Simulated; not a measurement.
ScB4 and its competing phases

All numbers below come from DFT PBE, scalar-relativistic, plane waves, PAW. All cells share a 420 eV cutoff and Γ-centred k meshes spaced at most about 0.3 Å⁻¹ (about 0.25 or finer for metals, 2π included). No spin polarisation.

Formation energies are uncorrected and refer to the elements' standard structures at the same level.

All energies are static (0 K, no zero-point motion).

The competitors are the elements and 2 reference phases of this chemical system (from databases or known types: ScB12, ScB2), relaxed at the same level; other known phases may be missing.

The candidate was reached from: 5-connected net of one element, guests in its cages.

```
Sc B
1.0
     4.02033    0.00000    0.00000
     0.00000    4.02033    0.00000
     0.00000    0.00000    3.08487
Sc B
1 4
Direct
  0.00000 0.00000 0.50000
  0.20227 0.50000 0.00000
  0.79773 0.50000 0.00000
  0.50000 0.20227 0.00000
  0.50000 0.79773 0.00000
```

The lowest competing mixture at this composition:

| phase | space group | source | share of atoms | ΔE_f (eV/atom) |
| --- | --- | --- | --- | --- |
| ScB2 | P6/mmm (No. 191) | Materials Project | 0.4800 | -0.843 |
| ScB12 | Fm-3m (No. 225) | Materials Project | 0.5200 | -0.211 |

Problem. What are the hull's energy here, the candidate's formation energy and its margin?

Solution. The hull lies at -0.514 eV/atom, the weighted sum of the last column. The candidate has -0.119 eV/atom, which is 0.40 eV/atom above it (0.39 eV/atom from unrounded values). The candidate matches no cell in the subsets of the Crystallography Open Database and the Materials Project at hand. A phase this far over the hull is unlikely to be made. It holds B–B nets (shortest 1.63 Å).
